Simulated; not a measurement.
NiO (nearly rock salt, R-3m) at seven volumes, PBEsol in a plane-wave PAW code, shape and atoms relaxed at each. One row is withheld.

```csv
V (Å³/atom),P (GPa)
7.959,?
8.221,15.85
8.483,7.26
8.746,0.00
9.008,-6.15
9.270,-11.36
9.533,-15.76
```

### Question
Fit the shown pressures and predict the withheld one.

### Answer
P = (3/2)B₀(x^(7/2) − x^(5/2))[1 + (3/4)(B′ − 4)(x − 1)] with x = (V₀/V)^(2/3). Least squares on the six rows gives V₀ = 8.746 Å³/atom, B₀ = 222 GPa, B′ = 4.56. At V = 7.959, x = 1.0649 and P = 25.97 GPa. The run itself gave 26.01 GPa.

The cell lies within 0.08 Å of space group Fm-3m (rock salt), so the lower symmetry may be a remainder of the relaxation or due to the spin order. Symmetry was held in the PBEsol relaxation, as lowered by the spin order; of distortions, only those at the zone centre were tested. Magnetic state: antiferromagnetic, chosen from 3 collinear starts compared on coarse meshes (ties went to the first, and starts can fall back to one state), not a proven ground state. Textbook magnetic order: antiferromagnetic. No Hubbard U is applied.

Potentials: the earlier of the program's two PAW sets. The files were generated under PBE; for other functionals the program regenerates the frozen cores, and for LDA and PBEsol the local potential too.
